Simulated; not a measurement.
SrGa2:
```xyz
3
Lattice="4.3681 0.0000 0.0000 -2.1840 3.7828 0.0000 0.0000 0.0000 4.7824" Properties=species:S:1:pos:R:3 pbc="T T T"
Sr     0.0000     0.0000     0.0000
Ga     0.0000     2.5219     2.3912
Ga     2.1840     1.2609     2.3912
```

Relaxed with PBE. Special points in fractions of this cell's reciprocal vectors: Γ (0.000, 0.000, 0.000); M (0.500, 0.000, 0.000); K (0.333, 0.333, 0.000); A (0.000, 0.000, 0.500); L (0.500, 0.000, 0.500); H (0.333, 0.333, 0.500).

Question: List the band energies nearest the Fermi level at these points for DFT-PBE with spin–orbit coupling with PAW potentials.

Answer: In eV from the Fermi level; about four levels below and three above (degenerate sets whole), none deeper than 8.9 eV; points with the same levels are listed once.

```tsv
k	below	above
Γ	-8.80 -8.80 -0.63 -0.63	0.10 0.10 0.19 0.19
M	-0.82 -0.82 -0.32 -0.32	0.33 0.33 2.60 2.60
K	-5.89 -5.89 -3.07 -3.07	0.57 0.57 0.57 0.57
A	-8.22 -8.22 -3.43 -3.43	0.78 0.78 0.92 0.92
L	-0.83 -0.83 -0.73 -0.73	1.93 1.93 4.26 4.26
H	-0.52 -0.52 -0.47 -0.47	3.13 3.13 4.70 4.70
```

Space group P6/mmm. The first step of the workflow began from a Materials Project structure, measured or hypothetical; the Crystallography Open Database copy checked does not list it. Whether it is the stable phase at ambient conditions was not checked. Symmetry was held in the PBE relaxation; of distortions, only those at the zone centre were tested.

Potentials: the later of the program's two PAW sets.
